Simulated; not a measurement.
# Computed properties of CoIrPt

CoIrPt:
```yaml
crystal:
  lattice:
    - [2.69313, 0.00000, 0.00000]
    - [-1.34657, 2.33232, 0.00000]
    - [0.00000, 0.00000, 6.57771]
  atoms:
    - { symbol: Co, position: [0.00000, 0.00000, 0.99516] }
    - { symbol: Pt, position: [0.33333, 0.66667, 0.31909] }
    - { symbol: Ir, position: [0.66667, 0.33333, 0.68574] }
```
The run is spin-polarised; directions of the spins, atom by atom: ↑ ↑ ↑.

Space group P3m1 (No. 156); conventional cell a = 2.6931 Å, b = 2.6931 Å, c = 6.5777 Å, α = 90.00°, β = 90.00°, γ = 120.00°.

Method: plane-wave PAW r²SCAN. The cell and atoms are relaxed at this level. Other levels are named where they apply.

**Cell and energy**

```json
{
 "volume_per_atom": "13.77 Å³",
 "density": "17.93 g/cm³",
 "Formation energy from the elements (no fitted shifts)": "0.013 eV/atom"
}
```

**Electronic structure**

```json
{
 "electronic_character": "metallic (no gap)",
 "Density of states at the Fermi level": "0.96 states/eV per atom (mean over ±0.08 eV)"
}
```

**Magnetism**

```json
{
  "magnetic_order": "ferromagnetic",
  "net_moment": "1.01 μB per atom"
}
```

**Charges**

```json
{
 "bader_charges": "Co +0.51, Pt -0.28, Ir -0.23 e"
}
```

The start of the workflow was typed in or built on a structure type; neither database checked (COD, Materials Project) lists it. Its standing as an ambient phase is unchecked. Symmetry was held in the r²SCAN relaxation; whether a distortion lowers the energy is not shown. Magnetic state: ferromagnetic, chosen from 3 collinear starts compared on coarse meshes (ties went to the first, and starts can fall back to one state), not a proven ground state. Other orbital occupations within this spin state were not tried. For itinerant 3d metals, meta-GGAs of the SCAN family and hybrids are commonly reported to give too large moments. Axis ratios of metals converge slowly with the k-mesh, so a and c are less sure than the volume. The references are the lowest solids computed at this level, not always the standard phases. Spin–orbit coupling is left out wherever it is not named.

Potentials: the later of the program's two PAW sets.
